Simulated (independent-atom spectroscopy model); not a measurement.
## X-ray reflectivity of NiO / Si

Calculated: specular X-ray reflectivity by Parratt recursion with Névot-Croce roughness and Henke factors; no beam divergence or background; θ is the grazing angle of incidence, not 2θ. Photon energy 8047.8 eV; layers from the top.

| layer | density (g/cm³) | thickness (nm) | roughness of its top (nm) |
| --- | --- | --- | --- |
| NiO | 6.66 | 3.04 | 0.38 |
| Si | 2.33 | substrate | 0.13 |

(θ (°), log₁₀ R): (0.100, -0.01), (0.150, -0.01), (0.200, -0.02), (0.250, -0.44), (0.300, -0.74), (0.350, -0.94), (0.400, -1.12), (0.450, -1.27), (0.500, -1.41), (0.550, -1.54), (0.600, -1.67), (0.650, -1.79), (0.700, -1.92), (0.750, -2.04), (0.800, -2.17), (0.850, -2.30), (0.900, -2.43), (0.950, -2.57), (1.000, -2.71), (1.050, -2.87), (1.100, -3.03), (1.150, -3.21), (1.200, -3.41), (1.250, -3.62), (1.300, -3.88), (1.350, -4.18), (1.400, -4.55), (1.450, -5.02), (1.500, -5.37), (1.550, -5.12), (1.600, -4.80), (1.650, -4.58), (1.700, -4.43), (1.750, -4.33), (1.800, -4.27), (1.850, -4.22), (1.900, -4.20), (1.950, -4.19), (2.000, -4.20), (2.050, -4.21), (2.100, -4.24), (2.150, -4.28), (2.200, -4.33), (2.250, -4.39), (2.300, -4.46), (2.350, -4.54), (2.400, -4.63), (2.450, -4.73), (2.500, -4.84), (2.550, -4.96), (2.600, -5.10), (2.650, -5.26), (2.700, -5.44), (2.750, -5.63), (2.800, -5.84), (2.850, -6.03), (2.900, -6.14), (2.950, -6.13), (3.000, -6.05), (3.050, -5.94)

The reflectivity stays below one half from 0.25° on. Away from its ends the grid shows 2 minima deeper than 0.02 in log₁₀ R, and log₁₀ R is -5.9 at 3.05°.
